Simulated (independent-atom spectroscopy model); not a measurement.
Calculated for a thin film: kinematic factor at the mean atomic weight, Rutherford cross section in the laboratory frame with L'Ecuyer screening, area = atoms × cross section. Energy loss, isotope splitting and nuclear resonances are left out, resolution is ideal, and atoms about as light as the ion give no peak. Conditions: 1 MeV ⁴He ions, scattering angle 160°.

Q: Which composition gives this spectrum?

```
energy (keV)  relative intensity
         260                0.30
         840                46.6
         885               100.0
```

In this model the signal per atom, relative to the largest, is 0.0105 for the peak at 260, 0.544 for the peak at 840, 1.00 for the peak at 885.

A. Y₆C₂I₇
B. YCI
C. Y₂CI₂
D. Y₄CI₅

A: A. Assignments: 260 C, 840 Y, 885 I. Intensity over signal per atom gives C 0.30/0.0105 ≈ 29, Y 46.6/0.544 ≈ 86, I 100.0/1.00 ≈ 100, in the ratio 2 : 6 : 7.
